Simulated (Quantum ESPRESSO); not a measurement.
## Quadrupole interaction in CaCl$_{2}$

```yaml
crystal:
  lattice:
    - [6.31136, 0.00000, 0.00000]
    - [0.00000, 6.46567, 0.00000]
    - [0.00000, 0.00000, 4.17879]
  atoms:
    - { symbol: Ca, position: [0.50000, 0.50000, 0.50000] }
    - { symbol: Ca, position: [0.00000, 0.00000, 0.00000] }
    - { symbol: Cl, position: [0.78189, 0.17534, 0.50000] }
    - { symbol: Cl, position: [0.21811, 0.82466, 0.50000] }
    - { symbol: Cl, position: [0.28189, 0.32466, 0.00000] }
    - { symbol: Cl, position: [0.71811, 0.67534, 0.00000] }
```
Geometry: a computed entry of the Materials Project; it was not checked against measured cells. It is CaCl2 in Pnnm; whether this form has been observed was not checked. Stability against distortions was not tested.

Computed: field gradients by the PAW reconstruction of the field gradient on a scalar-relativistic PBE ground state (a modified build of Quantum ESPRESSO, JTH datasets), 25 Ha, k-mesh 4×4×6 through Γ.

| site | site symmetry | Vzz (a.u.) | η_Q | ∣C_Q∣ (MHz) |
|---|---|---|---|---|
| Ca (atoms 1, 2) | 2/m | -0.088 | 0.75 | 0.84 (⁴³Ca) |
| Cl (atoms 3, 4, 5, 6) | m | -0.521 | 0.45 | 9.99 (³⁵Cl) |

Quadrupole moments taken as inputs (sizes, barn, from the tables of PySCF and pymatgen): ⁴³Ca 0.0408, ³⁵Cl 0.0817.

Convention: |Vzz| is the largest principal value, η_Q = (Vxx − Vyy)/Vzz, |C_Q| = |eQVzz/h|. Cores are frozen. Against all-electron runs on small test molecules, this scheme's |Vzz| missed by −3 to −9 % on Cl. Ca had no test against all-electron runs.
